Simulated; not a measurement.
Eu: collinear spin orders tried at one geometry (relaxed with LDA), each a single point on a coarse k-mesh and not all checked for lower states; spin gives the starting moment in μB.

A:
```yaml
crystal:
  lattice:
    - [4.10948, 0.00000, 0.00000]
    - [0.00000, 4.10948, 0.00000]
    - [0.00000, 0.00000, 4.10948]
  atoms:
    - { symbol: Eu, position: [0.00000, 0.00000, 0.00000], spin: 7.2 }
    - { symbol: Eu, position: [0.50000, 0.50000, 0.50000], spin: -7.2 }
```

B:
```yaml
crystal:
  lattice:
    - [-2.05474, 2.05474, 2.05474]
    - [2.05474, -2.05474, 2.05474]
    - [2.05474, 2.05474, -2.05474]
  atoms:
    - { symbol: Eu, position: [0.00000, 0.00000, 0.00000], spin: 7.2 }
```

C:
```yaml
crystal:
  lattice:
    - [2.05474, -2.90584, 0.00000]
    - [2.05474, 2.90584, 0.00000]
    - [0.00000, 0.00000, 5.81168]
  atoms:
    - { symbol: Eu, position: [0.00000, 0.00000, 0.00000], spin: 7.2 }
    - { symbol: Eu, position: [0.50000, 0.50000, 0.50000], spin: -7.2 }
```

Problem. Put the candidates in order of energy, lowest first, for plane-wave PAW LDA.

Solution. B (0 meV/atom), C (12 meV/atom), A (42 meV/atom)

Largest site moments (Löwdin): A 6.96, B 7.15, C 7.09 μB.

Caveat: open 4f shells can settle in a state that is not the lowest.

Space group Im-3m (bcc (W type)). The LDA relaxation kept the symmetry of its start. The runs shown start from the moments given; the last run of the workflow is ferromagnetic, chosen from 3 collinear starts compared on coarse meshes (ties went to the first, and starts can fall back to one state), not a proven ground state. Textbook magnetic order: helical. The 4f shell is in the valence, and the state reached may lie above the lowest one. No Hubbard U is applied. Spin–orbit coupling is left out wherever it is not named.

Potentials: the later of the program's two PAW sets.
